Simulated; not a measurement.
GaAs:
Space group P6₃mc (No. 186); a = b = 3.948 Å, c = 6.510 Å, α = β = 90.00°, γ = 120.00°

| atom | site | symmetry | x | y | z |
|---|---|---|---|---|---|
| Ga | 2b | 3m. | 0.3333 | 0.6667 | 0.0001 |
| As | 2b | 3m. | 0.3333 | 0.6667 | 0.3739 |

Relaxed with LDA.

Q: Decompose the optical modes at the zone centre into irreducible representations, and say which are infrared and Raman allowed.

A: Point group 6mm: Γ_opt = A1 + 2B1 + E1 + 2E2. Infrared: A1, E1. Raman: A1, E1, E2.

Q: Assign frequencies (DFPT, DFT-LDA with PAW potentials; without the LO–TO term).

A: E2 55, B1 207, B1 238, E2 259, A1 268, E1 270 cm⁻¹.

Subscripts of B labels follow the axes of the standard setting.

Space group P6_3mc (wurtzite). The first step of the workflow began from a Materials Project structure, measured or hypothetical; the Crystallography Open Database copy checked does not list it. It is not the phase usual at ambient conditions (space group No. 216). Symmetry was held in the LDA relaxation; whether a distortion lowers the energy is not shown.

Potentials: the earlier of the program's two PAW sets. The files were generated under PBE; for other functionals the program regenerates the frozen cores, and for LDA and PBEsol the local potential too.
